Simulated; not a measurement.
LaGaHO2 in space group P4/mmm (No. 123; La on 1d, Ga on 1a, O on 2f, H on 1b), the unnamed program at the PBE level (PAW), all energies at zero smearing, with the estimated change up to a 700 eV cutoff added, with one set of potentials and settings (totals compare only within such a set). Cell of 5 atoms (1 La, 1 Ga, 2 O, 1 H): -11187.331 eV.

| element | reference phase | E (eV/atom) |
|---|---|---|
| La | P6_3/mmc, 4 atoms in the cell | -6250.3045 |
| Ga | Cmce, 4 atoms in the cell | -3783.0259 |
| O | C2/m, 4 atoms in the cell, spin-polarised | -565.0042 |
| H | Cmce, 4 atoms in the cell | -15.8829 |

Formation energy per atom, worked out: (-11187.331 − 1×(-6250.3045) − 1×(-3783.0259) − 2×(-565.0042) − 1×(-15.8829))/5 = -1.622 eV/atom (-156 kJ per mol of atoms), at 0 K, without zero-point energy or fitted corrections.

The start of the workflow was typed in or built on a structure type; neither database checked (COD, Materials Project) lists it. Its standing as an ambient phase is unchecked. The cell was relaxed with PBE under the symmetry of its start; its stability against distortions is not shown here. The references are the lowest solids computed at this level, not always the standard phases (solids in place of the gases). Scalar-relativistic: spin–orbit coupling is off unless named, which matters more the heavier the elements.

Potentials: the earlier of the program's two PAW sets.
